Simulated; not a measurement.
Problem. ScC (rock salt, Fm-3m) is relaxed with PBE in a plane-wave PAW code. What lattice parameters of the conventional cell result?

Solution. a = 4.680 Å.

Problem. Is it a metal or does it have a gap at this level?

Solution. No gap at this level.

The first step of the workflow began from a Materials Project structure, measured or hypothetical; the Crystallography Open Database copy checked does not list it. Its standing as an ambient phase is unchecked. Symmetry was held in the PBE relaxation; whether a distortion lowers the energy is not shown. The run is not spin-polarised.

Potentials: the later of the program's two PAW sets.
